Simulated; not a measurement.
Input, command and steps of a relaxation.

```yaml
crystal:
  lattice:
    - [3.9272220673, 0.0, 0.0]
    - [0.0, 3.9272220673, 0.0]
    - [0.0, 0.0, 5.6536883409]
  atoms:
    - { symbol: "Y", position: [0.0, 0.0, 0.0] }
    - { symbol: "Y", position: [0.5, 0.5, 0.5] }
    - { symbol: "N", position: [0.0, 0.5, 0.203], spin: 1.29 }
    - { symbol: "N", position: [0.0, 0.5, 0.703], spin: 1.29 }
    - { symbol: "N", position: [0.5, 0.0, 0.297], spin: 1.29 }
    - { symbol: "N", position: [0.5, 0.0, 0.797], spin: 1.29 }
basis:
  ecutwfc: 420
kpoints:
  mp_grid: { grid: [4, 4, 4] }
hamiltonian:
  xc: pbe
scf:
  occupations: { method: gaussian, width: 0.1 }
  lower_state_search: "off"
output:
  forces: true
  stress: true
  eigenvalues: true
  populations: true
magnetization:
  spin_polarized: true
relax:
  adjacent_minimum: "off"
  f_tol: 0.04
  max_steps: 70
  cell: { stress_tol: 0.4 }
```

```bash
dft run input.yaml --threads 1 --pin off --max-ram 2560MiB --backend cpu --events-out ev --progress --plain --runs-dir out
```

Computed with DFT PBE, scalar-relativistic, plane waves, PAW.

Of 17 frames 10 are shown, positions in Å and forces in eV/Å; the SCF threshold varies from step to step. Steps run on the plane waves of an earlier cell, with a Pulay correction in the pressure. The basis is chosen afresh for the last frame, the zero of the energies, and at times for earlier ones too; energy and pressure step there, also at an unchanged geometry. Here that happened at step 13 (-29 meV/atom, 2.3 GPa); the frames before carry an error of that size.

```xyz
6
Lattice="3.9272 0.0000 0.0000 0.0000 3.9272 0.0000 0.0000 0.0000 5.6537" Properties=species:S:1:pos:R:3:forces:R:3 pbc="T T T" step=1 free_energy_over_end_meV_per_atom=479.87 pressure_GPa=3.08
Y     0.0000    0.0000    0.0000    0.0000    0.0000    0.0000
Y     1.9636    1.9636    2.8268    0.0000    0.0000    0.0000
N     0.0000    1.9636    1.1477    0.0000    0.0000    0.8907
N     0.0000    1.9636    3.9745    0.0000    0.0000    0.8907
N     1.9636    0.0000    1.6791    0.0000    0.0000   -0.8907
N     1.9636    0.0000    4.5060    0.0000    0.0000   -0.8907
6
Lattice="3.9846 0.0000 0.0000 0.0000 3.9846 0.0000 0.0000 0.0000 5.1794" Properties=species:S:1:pos:R:3:forces:R:3 pbc="T T T" step=3 free_energy_over_end_meV_per_atom=370.37 pressure_GPa=4.22
Y     0.0000    0.0000    0.0000    0.0000    0.0000    0.0000
Y     1.9923    1.9923    2.5897    0.0000    0.0000    0.0000
N     0.0000    1.9923    1.3222    0.0000    0.0000   -0.1150
N     0.0000    1.9923    3.9119    0.0000    0.0000   -0.1150
N     1.9923    0.0000    1.2675    0.0000    0.0000    0.1150
N     1.9923    0.0000    3.8572    0.0000    0.0000    0.1150
6
Lattice="4.1453 0.0000 0.0000 0.0000 4.1453 0.0000 0.0000 0.0000 4.6277" Properties=species:S:1:pos:R:3:forces:R:3 pbc="T T T" step=5 free_energy_over_end_meV_per_atom=242.63 pressure_GPa=3.93
Y     0.0000    0.0000    0.0000    0.0000    0.0000    0.0000
Y     2.0726    2.0726    2.3138    0.0000    0.0000    0.0000
N     0.0000    2.0726    1.2335    0.0000    0.0000   -0.2994
N     0.0000    2.0726    3.5473    0.0000    0.0000   -0.2994
N     2.0726    0.0000    1.0804    0.0000    0.0000    0.2994
N     2.0726    0.0000    3.3942    0.0000    0.0000    0.2994
6
Lattice="4.2548 0.0000 0.0000 0.0000 4.2548 0.0000 0.0000 0.0000 4.3520" Properties=species:S:1:pos:R:3:forces:R:3 pbc="T T T" step=6 free_energy_over_end_meV_per_atom=173.84 pressure_GPa=1.98
Y     0.0000    0.0000    0.0000    0.0000    0.0000    0.0000
Y     2.1274    2.1274    2.1760    0.0000    0.0000    0.0000
N     0.0000    2.1274    1.1459    0.0000    0.0000   -0.2001
N     0.0000    2.1274    3.3219    0.0000    0.0000   -0.2001
N     2.1274    0.0000    1.0301    0.0000    0.0000    0.2001
N     2.1274    0.0000    3.2061    0.0000    0.0000    0.2001
6
Lattice="4.4369 0.0000 0.0000 0.0000 4.4369 0.0000 0.0000 0.0000 3.8009" Properties=species:S:1:pos:R:3:forces:R:3 pbc="T T T" step=8 free_energy_over_end_meV_per_atom=37.84 pressure_GPa=0.00
Y     0.0000    0.0000    0.0000    0.0000    0.0000    0.0000
Y     2.2184    2.2184    1.9004    0.0000    0.0000    0.0000
N     0.0000    2.2184    0.9853    0.0000    0.0000   -0.0664
N     0.0000    2.2184    2.8857    0.0000    0.0000   -0.0664
N     2.2184    0.0000    0.9152    0.0000    0.0000    0.0664
N     2.2184    0.0000    2.8156    0.0000    0.0000    0.0664
6
Lattice="4.4915 0.0000 0.0000 0.0000 4.4915 0.0000 0.0000 0.0000 3.6901" Properties=species:S:1:pos:R:3:forces:R:3 pbc="T T T" step=10 free_energy_over_end_meV_per_atom=32.82 pressure_GPa=-1.33
Y     0.0000    0.0000    0.0000    0.0000    0.0000    0.0000
Y     2.2458    2.2458    1.8450    0.0000    0.0000    0.0000
N     0.0000    2.2458    0.9301    0.0000    0.0000   -0.0115
N     0.0000    2.2458    2.7751    0.0000    0.0000   -0.0115
N     2.2458    0.0000    0.9150    0.0000    0.0000    0.0115
N     2.2458    0.0000    2.7600    0.0000    0.0000    0.0115
6
Lattice="4.4648 0.0000 0.0000 0.0000 4.4648 0.0000 0.0000 0.0000 3.7212" Properties=species:S:1:pos:R:3:forces:R:3 pbc="T T T" step=12 free_energy_over_end_meV_per_atom=30.40 pressure_GPa=0.04
Y     0.0000    0.0000    0.0000    0.0000    0.0000    0.0000
Y     2.2324    2.2324    1.8606    0.0000    0.0000    0.0000
N     0.0000    2.2324    0.9309    0.0000    0.0000   -0.0011
N     0.0000    2.2324    2.7915    0.0000    0.0000   -0.0011
N     2.2324    0.0000    0.9297    0.0000    0.0000    0.0011
N     2.2324    0.0000    2.7903    0.0000    0.0000    0.0011
6
Lattice="4.4648 0.0000 0.0000 0.0000 4.4648 0.0000 0.0000 0.0000 3.7212" Properties=species:S:1:pos:R:3:forces:R:3 pbc="T T T" step=13 free_energy_over_end_meV_per_atom=1.90 pressure_GPa=2.33
Y     0.0000    0.0000    0.0000    0.0000    0.0000    0.0000
Y     2.2324    2.2324    1.8606    0.0000    0.0000    0.0000
N     0.0000    2.2324    0.9309    0.0000    0.0000   -0.0011
N     0.0000    2.2324    2.7915    0.0000    0.0000   -0.0011
N     2.2324    0.0000    0.9297    0.0000    0.0000    0.0011
N     2.2324    0.0000    2.7903    0.0000    0.0000    0.0011
6
Lattice="4.4920 0.0000 0.0000 0.0000 4.4920 0.0000 0.0000 0.0000 3.7153" Properties=species:S:1:pos:R:3:forces:R:3 pbc="T T T" step=15 free_energy_over_end_meV_per_atom=0.10 pressure_GPa=0.30
Y     0.0000    0.0000    0.0000    0.0000    0.0000    0.0000
Y     2.2460    2.2460    1.8576    0.0000    0.0000    0.0000
N     0.0000    2.2460    0.9265    0.0000    0.0000    0.0037
N     0.0000    2.2460    2.7841    0.0000    0.0000    0.0037
N     2.2460    0.0000    0.9311    0.0000    0.0000   -0.0037
N     2.2460    0.0000    2.7888    0.0000    0.0000   -0.0037
6
Lattice="4.4957 0.0000 0.0000 0.0000 4.4957 0.0000 0.0000 0.0000 3.7151" Properties=species:S:1:pos:R:3:forces:R:3 pbc="T T T" step=17 free_energy_over_end_meV_per_atom=0.00 pressure_GPa=0.01
Y     0.0000    0.0000    0.0000    0.0000    0.0000    0.0000
Y     2.2479    2.2479    1.8575    0.0000    0.0000    0.0000
N     0.0000    2.2479    0.9283    0.0000    0.0000    0.0008
N     0.0000    2.2479    2.7858    0.0000    0.0000    0.0008
N     2.2479    0.0000    0.9293    0.0000    0.0000   -0.0008
N     2.2479    0.0000    2.7868    0.0000    0.0000   -0.0008
```

The start puts this composition into another compound's structure type, which needn't suit it. At the end the space group is I4/mmm (tolerance 0.05 Å).

The run took 2 min on 1 thread of Intel(R) Xeon(R) Platinum 8259CL CPU @ 2.50GHz (Skylake/Cascade Lake) (shared host), peak memory 0.46 GiB.

The k mesh is coarse.